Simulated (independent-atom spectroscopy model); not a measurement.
Line intensities are computed for a thin foil, without absorption or detector efficiency. Only a fixed set of main lines is modelled (Kα, Kβ; from Sc Lℓ, Lη, Lα, Lβ1-4,6,15, Lγ1-3; from Gd Mα and Mβ, which are rough), and Siegbahn partners within 80 eV are merged at their weighted mean. Lines under 0.5 % are left out. Conditions: 100 keV beam, spectrum up to 40 keV.

**Question.** Every element of the compound shows at least one peak. Which elements are present, and in what ratio?

```
energy (keV)  relative intensity
       1.686                 3.9
       1.762                 1.5
       1.922               100.0
       1.996                42.6
       2.035                0.61
       2.068                 6.3
       2.078                0.51
       2.307                89.4
       2.347                0.87
       2.464                 5.5
      14.933                44.5
      16.734                 7.2
      17.013                0.98
```

In this model the signal per atom, relative to the largest, is 1.00 for the peak at 1.922, 0.894 for the peak at 2.307.

**Answer.** YS. Assignments: 1.686 Y Lℓ, 1.762 Y Lη, 1.922 Y Lα1,2, 1.996 Y Lβ1, 2.035 Y Lβ6, 2.068 Y Lβ3,4, 2.078 Y Lβ2,15, 2.307 S Kα1,2, 2.347 Y Lγ2,3, 2.464 S Kβ1,3, 14.933 Y Kα1,2, 16.734 Y Kβ1,3, 17.013 Y Kβ2. Intensity over signal per atom gives Y 100.0/1.00 ≈ 100, S 89.4/0.894 ≈ 100, in the ratio 1 : 1.
